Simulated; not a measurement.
Data:

LuPd3:
```yaml
crystal:
  lattice:
    - [4.04888, 0.00000, 0.00000]
    - [0.00000, 4.04888, 0.00000]
    - [0.00000, 0.00000, 4.04888]
  atoms:
    - { symbol: Lu, position: [0.00000, 0.00000, 0.00000] }
    - { symbol: Pd, position: [0.50000, 0.00000, 0.50000] }
    - { symbol: Pd, position: [0.00000, 0.50000, 0.50000] }
    - { symbol: Pd, position: [0.50000, 0.50000, 0.00000] }
```

This is the r²SCAN-relaxed structure.

Q: All from plane-wave PAW r²SCAN, unless another level is named. Give the formation energy from the elements (no fitted shifts).

A: -0.93 eV/atom.

Q: Predict the density of states at the Fermi level.

A: 0.49 states/eV per atom (mean over ±0.08 eV).

Space group Pm-3m (Cu3Au type). The first step of the workflow began from a Materials Project structure, measured or hypothetical; the Crystallography Open Database files this formula in space group No. 221, but the cells were not matched. Whether it is the stable phase at ambient conditions was not checked. The r²SCAN relaxation kept the symmetry of its start; its stability against distortions is not shown here. No spin polarisation was allowed. The references are the lowest solids computed at this level, not always the standard phases. Spin–orbit coupling is left out wherever it is not named.

Potentials: the later of the program's two PAW sets.
